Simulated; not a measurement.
**Data sheet: Ru (DFT)**

Ru:
```
CELL_PARAMETERS angstrom
      0.00000     1.88412     1.88412
      1.88412     0.00000     1.88412
      1.88412     1.88412     0.00000
ATOMIC_POSITIONS crystal
  Ru 0.00000 0.00000 0.00000
```

Space group Fm-3m (No. 225), fcc (Cu type); conventional cell a = b = c = 3.768 Å, α = β = γ = 90.00°.

Method: the unnamed program at the PBEsol level (PAW). The cell and atoms are relaxed at this level. Other levels are named where they apply.

### Cell and energy

Volume per atom: 13.38 Å³
Density: 12.55 g/cm³

### Electronic structure

* **Electronic character**: metallic (no gap)
* **Density of states at the Fermi level**: 1.1 states/eV per atom (mean over ±0.08 eV)

### Mechanics

Bulk modulus (Birch–Murnaghan fit): 341 GPa
Pressure derivative B′: 4.8
Elastic constants (relaxed ions, GPa): C11 = 522, C12 = 251, C44 = 272
Mechanical stability: stable (all eigenvalues of C positive)
Hill bulk and shear moduli: 341 and 206 GPa
Young's modulus: 514 GPa
Poisson's ratio: 0.25
Debye temperature from the elastic constants: 564 K

The workflow started from an entry of the Crystallography Open Database (COD), which files this formula under 2 space groups. It is not the phase usual at ambient conditions (space group No. 194). The PBEsol relaxation kept the symmetry of its start; whether a distortion lowers the energy is not shown. No spin polarisation was allowed. As this level gives no gap, shear constants depend on the k-mesh and smearing (Fermi–Dirac, 0.1 eV here). On the denser mesh and wider smearing of the elastic run this cell carries a stress of 0.3 GPa. Spin–orbit coupling is left out wherever it is not named.

Potentials: the later of the program's two PAW sets.
